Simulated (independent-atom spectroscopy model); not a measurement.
Calculated for a thin film: kinematic factor at the mean atomic weight, Rutherford cross section in the laboratory frame with L'Ecuyer screening, area = atoms × cross section. Energy loss, isotope splitting and nuclear resonances are left out, resolution is ideal, and atoms about as light as the ion give no peak. Conditions: 3 MeV ⁷Li ions, scattering angle 120°.

Q: Which composition gives this spectrum?

| energy (keV) | relative intensity |
| --- | --- |
| 2541 | 100.0 |
| 2560 | 35.9 |
| 2608 | 45.6 |

In this model the signal per atom, relative to the largest, is 0.732 for the peak at 2541, 0.788 for the peak at 2560, 1.00 for the peak at 2608.

A. Cs₂Sm₂I₃
B. Cs₂SmI₂
C. CsSmI₃
D. Cs₂SmI₃

A: C. Assignments: 2541 I, 2560 Cs, 2608 Sm. Intensity over signal per atom gives I 100.0/0.732 ≈ 140, Cs 35.9/0.788 ≈ 46, Sm 45.6/1.00 ≈ 46, in the ratio 3 : 1 : 1.
